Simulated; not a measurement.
Formation energy of fluorite-structured AcCl2

Method: PBE, scalar-relativistic; no spin polarisation; PAW, 600 eV, 8×8×8 k-mesh, Gaussian smearing of 0.05 eV. The datasets are the program's generated set soft_2.

The structure was built from a prototype; whether the compound forms in it isn't claimed.

The structure is cubic, space group Fm-3m (No. 225). The conventional cell has a = 7.125 Å, b = 7.125 Å, c = 7.125 Å, α = 90.00°, β = 90.00°, γ = 90.00°. Ac (site symmetry m-3m) is surrounded by 8 Cl at 3.09 Å. Cl (site symmetry -43m) has 4 Ac at 3.09 Å as nearest neighbours. (Shells end 15 % past the nearest neighbour.)

The elements were computed in their standard states (gases as isolated molecules) with the same datasets, cutoff and functional (metals past bismuth relaxed, though not below 94.5 % of their measured volumes, the rest of the way estimated from pressure and bulk modulus). Absolute energies hang on the potentials; compare differences alone.

Energy of the relaxed cell (3 atoms, smearing extrapolated to zero): -18199.319 eV. Elements, in eV/atom: Ac -16034.583, Cl -1079.444.

Q: What is the formation energy?

A: [-18199.319 − (1 × -16034.583 + 2 × -1079.444)] / 3 = -1.95 eV/atom, or -188 kJ per mole of atoms.

The value is for 0 K, without zero-point energy and without any correction for the binding of gas molecules. Uncorrected semilocal values for oxides, chalcogenides and halides often miss by tenths of an eV an atom. A negative value shows stability against the elements alone, not against other compounds or structures.

With 35 valence electrons in the calculation's cell and no magnetic order, the bands, two electrons each, can't all be full or empty: band theory demands a metal. A formal count (Ac³⁺, Cl⁻) leaves 1 electron a formula unit beyond the anions' closed shells. It goes into the bands above the anion p states, which fits the metal found.

For elements this heavy, spin–orbit coupling would shift levels and gaps; it isn't included here. Spin polarisation wasn't tried.

Run times: 8 of the runs behind this (PBE single point; inputs of 3 atoms) needed 1.3 to 7.8 s of wall time each (median 1.4 s), on 2 threads (processor not recorded). The program was a development build.
